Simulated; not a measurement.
SiBW in space group Cmcm (No. 63; Si on 4c, B on 4c, W on 4c) under volume change, plane-wave PAW r²SCAN, shape and atoms relaxed at each volume.

```json
[
 {"V (Å³/atom)": "9.979", "E − E(relaxed) (meV/atom)": "90.8", "P (GPa)": "32.06"},
 {"V (Å³/atom)": "10.308", "E − E(relaxed) (meV/atom)": "38.1", "P (GPa)": "19.61"},
 {"V (Å³/atom)": "10.636", "E − E(relaxed) (meV/atom)": "(withheld)", "P (GPa)": "(withheld)"},
 {"V (Å³/atom)": "10.965", "E − E(relaxed) (meV/atom)": "0.0", "P (GPa)": "-0.02"},
 {"V (Å³/atom)": "11.294", "E − E(relaxed) (meV/atom)": "8.1", "P (GPa)": "-7.69"},
 {"V (Å³/atom)": "11.623", "E − E(relaxed) (meV/atom)": "30.8", "P (GPa)": "-14.19"},
 {"V (Å³/atom)": "11.952", "E − E(relaxed) (meV/atom)": "(withheld)", "P (GPa)": "(withheld)"}
]
```

Problem. What belongs in the gaps?

Solution. 
- 11.952, E − E(relaxed) (meV/atom): 65.7
- 11.952, P (GPa): -19.65
- 10.636, E − E(relaxed) (meV/atom): 9.0
- 10.636, P (GPa): 9.00

Problem. What does a third-order Birch–Murnaghan fit give for V₀, B₀ and B′?

Solution. V₀ = 10.96 Å³/atom, B₀ = 276 GPa, B′ = 4.4.

The start of the workflow was typed in or built on a structure type; neither database checked (COD, Materials Project) lists it. Whether it is the stable phase at ambient conditions was not checked. The r²SCAN relaxation kept the symmetry of its start; whether a distortion lowers the energy is not shown. No spin polarisation was allowed. Scalar-relativistic: spin–orbit coupling is off unless named, which matters more the heavier the elements.

Potentials: the earlier of the program's two PAW sets. The files were generated under PBE; for other functionals the program regenerates the frozen cores, and for LDA and PBEsol the local potential too.
